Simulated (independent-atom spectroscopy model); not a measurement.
**MnB₂H₈: electron backscattering and penetration**

Material: MnB₂H₈, density 1.506 g/cm³ (from a DFT-relaxed cell). Monte Carlo simulation with 6000 electron tracks, free-atom Dirac elastic cross sections and the Joy-Luo stopping power; no straggling, secondaries or channelling.

Input settings:

```yaml
task: "sem"
elements: ["Mn", "B", "H"]
counts: [1, 2, 8]
density: 1.506   # g/cm^3
beam_energy: [2, 20, 25]   # keV
tilt: 0   # deg
```

Beam tilt 0° from the normal.

```
beam (keV)  backscatter coefficient  mean exit energy / beam energy  depth holding 99 % of tracks (nm)  median deposition depth (nm)  radius holding 90 % of exits (nm)
         2                     0.17                            0.63                                120                            44                                 62
        20                     0.16                            0.62                               5300                          2000                               3200
        25                     0.16                            0.62                               7800                          2900                               4700
```

Run: 1.2 s of CPU time on 1 thread of Intel(R) Xeon(R) Processor @ 2.60GHz (shared host), peak memory 0.87 GiB.
